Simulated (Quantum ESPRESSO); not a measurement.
## Band energies of SiO₂

```xyz
12
Lattice="-4.3672 4.3672 2.5019 4.3672 -4.3672 2.5019 4.3672 4.3672 -2.5019" Properties=species:S:1:pos:R:3 pbc="T T T"
O      1.9976     1.8001     0.1900
O      2.5671    -2.3697     2.3119
O      2.3697     2.5671     2.6920
O      1.8001     6.7369    -0.1900
O      2.5874     0.0349     3.3407
O     -0.0349     2.5874     1.6632
O      1.7798     4.3324     0.8387
O      4.4021     1.7798    -0.8387
Si     1.5305     2.8193     1.3436
Si     1.5479     5.8977     1.1583
Si    -1.5305     5.9151     1.3436
Si    -1.5479     2.8368     1.1583
```

PBEsol (Quantum ESPRESSO, PseudoDojo norm-conserving, 84 Ry, scalar-relativistic); path ΓXMΓZPNZ1M,XP; energies in eV from the valence-band maximum.

```csv
k (1/Å),point,band 28,band 29,band 30,band 31,band 32,band 33,band 34,band 35
0.00,Γ,-1.01,-0.63,-0.52,-0.19,0.00,5.87,8.79,9.01
0.25,,-1.02,-0.61,-0.34,-0.20,-0.03,6.27,8.43,9.04
0.51,X,-0.81,-0.67,-0.22,-0.17,-0.08,7.10,7.51,9.20
0.76,,-0.84,-0.74,-0.19,-0.14,-0.03,7.40,7.71,9.05
1.02,M,-0.87,-0.87,-0.12,-0.12,0.00,8.06,8.06,8.37
1.20,,-0.89,-0.75,-0.15,-0.15,-0.01,7.39,8.20,8.63
1.38,,-0.99,-0.63,-0.25,-0.20,-0.02,6.63,8.51,8.79
1.74,Γ,-1.01,-0.63,-0.52,-0.19,0.00,5.87,8.79,9.01
1.90,,-0.99,-0.69,-0.52,-0.20,-0.05,6.05,8.94,9.01
2.07,,-0.91,-0.80,-0.67,-0.23,-0.14,6.55,9.03,9.31
2.24,,-0.87,-0.75,-0.75,-0.48,-0.08,7.25,9.11,9.45
2.40,,-1.03,-0.79,-0.52,-0.52,-0.03,8.05,9.07,9.16
2.57,Z,-1.14,-1.01,-0.32,-0.32,-0.01,8.78,8.78,8.80
2.94,,-0.82,-0.67,-0.40,-0.35,-0.11,8.28,8.55,8.70
3.12,P,-0.75,-0.65,-0.38,-0.29,-0.16,8.32,8.61,8.73
3.30,,-0.81,-0.68,-0.42,-0.35,-0.12,8.19,8.51,8.94
3.48,N,-0.89,-0.73,-0.45,-0.39,-0.10,8.11,8.44,9.19
3.69,,-1.04,-0.77,-0.43,-0.41,-0.05,8.31,8.56,9.08
3.89,Z1,-1.14,-1.01,-0.32,-0.32,-0.01,8.78,8.78,8.80
4.17,,-0.92,-0.92,-0.14,-0.14,-0.01,8.16,8.16,8.43
4.32,M,-0.87,-0.87,-0.12,-0.12,0.00,8.06,8.06,8.37
4.32,X,-0.81,-0.67,-0.22,-0.17,-0.08,7.10,7.51,9.20
4.44,,-0.81,-0.68,-0.23,-0.18,-0.09,7.17,7.58,9.17
4.57,,-0.80,-0.68,-0.27,-0.21,-0.12,7.39,7.77,9.13
4.69,,-0.78,-0.68,-0.32,-0.25,-0.14,7.70,8.06,9.07
4.94,P,-0.75,-0.65,-0.38,-0.29,-0.16,8.32,8.61,8.73
```

The PBEsol gap is direct, 5.87 eV at Γ. Another valence extremum on the path lies within 0.02 eV, too close to call.

Geometry of the Materials Project entry, not relaxed at this level.

This is not the ordinary phase of the substance; no match was found in the copy of COD used, and its stability was not checked.
